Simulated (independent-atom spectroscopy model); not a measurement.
**Ga₂Cu: ion backscattering**

Material: Ga₂Cu, density 7.208 g/cm³ (from a cell in the Crystallography Open Database). Calculated for a thin film: kinematic factor at the mean atomic weight, Rutherford cross section in the laboratory frame with L'Ecuyer screening, area = atoms × cross section. Energy loss, isotope splitting and nuclear resonances are left out, resolution is ideal, and atoms about as light as the ion give no peak.

Input settings:

```yaml
task: "rbs"
elements: ["Ga", "Cu"]
counts: [2, 1]
density: 7.208   # g/cm^3
ion: "He"
ion_energy: 2.0   # MeV
scattering_angle: 150   # deg
```

Conditions: 2 MeV ⁴He ions, scattering angle 150°.

| energy (keV) | assignment | relative intensity | kinematic factor | cross section (b/sr) |
| --- | --- | --- | --- | --- |
| 1581 | Cu | 43.7 | 0.7903 | 1.24 |
| 1614 | Ga | 100.0 | 0.8069 | 1.42 |

**Question.** How do the shares of the listed intensity compare with the atomic fractions?

**Answer.** Ga: 69.6 % of the intensity, 66.7 % of the atoms; Cu: 30.4 % of the intensity, 33.3 % of the atoms. The Rutherford cross section grows roughly as Z².
